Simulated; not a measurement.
Ge3H:
```xyz
16
Lattice="4.0778 0.0000 0.0000 0.0000 7.8847 0.0000 0.0000 0.0000 46.0000" Properties=species:S:1:pos:R:3 pbc="T T F"
H      1.0194     2.1436    18.0604
Ge     1.0194     2.6736    19.5233
H      1.0194     5.7411    18.0604
Ge     1.0194     5.2111    19.5233
Ge     3.0583     2.0452    20.7928
Ge     3.0583     5.8395    20.7928
Ge     3.0583     3.9423    22.3309
Ge     3.0583     0.0000    22.2413
Ge     1.0194     3.9423    23.6691
Ge     1.0194     0.0000    23.7587
Ge     1.0194     2.0452    25.2072
Ge     1.0194     5.8395    25.2072
H      3.0583     2.1436    27.9396
Ge     3.0583     2.6736    26.4767
H      3.0583     5.7411    27.9396
Ge     3.0583     5.2111    26.4767
```
The layer is periodic in x and y and isolated along z.

Relaxed with PBE.

### Question
Tabulate the total density of states from DFT-PBE with PAW potentials.

### Answer
States/eV per cell of 16 atoms, means over 0.25 eV bins, energy of the bin centre from the valence-band maximum.

```csv
E (eV),total
-7.85,3.74
-7.60,2.31
-7.35,1.83
-7.10,3.12
-6.85,4.02
-6.60,6.25
-6.35,5.25
-6.10,3.25
-5.85,4.30
-5.60,1.46
-5.35,1.28
-5.10,1.17
-4.85,1.06
-4.60,0.97
-4.35,0.89
-4.10,4.95
-3.85,9.34
-3.60,1.84
-3.35,8.06
-3.10,5.12
-2.85,8.55
-2.60,5.58
-2.35,9.13
-2.10,10.54
-1.85,9.17
-1.60,10.10
-1.35,8.10
-1.10,6.86
-0.85,7.64
-0.60,6.09
-0.35,2.84
-0.10,0.23
0.15,0.00
0.40,0.01
0.65,0.13
0.90,0.46
1.15,1.56
1.40,3.81
1.65,6.41
1.90,5.69
2.15,5.46
2.40,6.67
2.65,8.03
2.90,9.23
3.15,8.01
3.40,8.52
3.65,6.44
3.90,10.21
4.15,12.64
4.40,10.79
```

Space group Pmma (H-ended (001) 2×1 sheet of 6 planes). The layer was typed in or built on a layer type; whether it exists free-standing was not checked. The PBE relaxation kept the symmetry of its start; whether a distortion lowers the energy is not shown. Scalar-relativistic: spin–orbit coupling is off unless named, which matters more the heavier the elements.

Potentials: the later of the program's two PAW sets.
